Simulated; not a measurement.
## What DFT gives for YbCuSi

```
Yb Cu Si
1.0
     2.03683    3.56406    0.00941
    -2.05284    3.57330    0.00718
     0.00387    0.01658    7.12403
Yb Cu Si
2 2 2
Direct
  0.03247 0.96947 0.94563
  0.05861 0.94924 0.49783
  0.20591 0.38442 0.28631
  0.75810 0.67329 0.72239
  0.44676 0.28959 0.76993
  0.65178 0.68767 0.28595
```

Single point with PBE, with U_eff = 2.08 eV on Cu d, U_eff = 3.04 eV on Yb f (all-electron-ortho-atomic projectors), collinear spin. Cutoff 420 eV, PAW datasets, 5×5×3 (shifted by 0.5, 0.5, 0 steps) k mesh, fermi-dirac filling (width 0.0734 eV).

The state carries no moments; the state need not be the lowest.

**Question.** Which atom feels the largest force, and which way?

**Answer.** The largest is on Cu3: 5.73 eV/Å, components (4.84, 2.62, -1.60). It makes 164° with the line to a nearest neighbour, Si6 at 1.97 Å, pointing away from it.

**Question.** Is the cell too large or too small?

**Answer.** The pressure is 19.6 GPa (compression positive), so with the atoms held at these fractions the cell would first expand; the forces are large, so a full relaxation may end otherwise. The principal stresses 13.4, 15.5, 29.9 GPa differ, so its shape would change too.

**Question.** Is there a gap?

**Answer.** It is a metal, with about 5.2 states/eV a cell as the mean within 0.25 eV of the Fermi level, mostly Si p (38 %), Yb f (26 %) and Yb d (25 %).

Origin: a strained cell with displaced atoms, so it need not be a known compound. Caveats: the input typed no starting moments; the k mesh is coarse if the cell is a metal; atoms or cell far from equilibrium.

Time and hardware: the run behind this (6 atoms in its input) took 49 s of wall time on one thread (processor not recorded). The program was a development build.
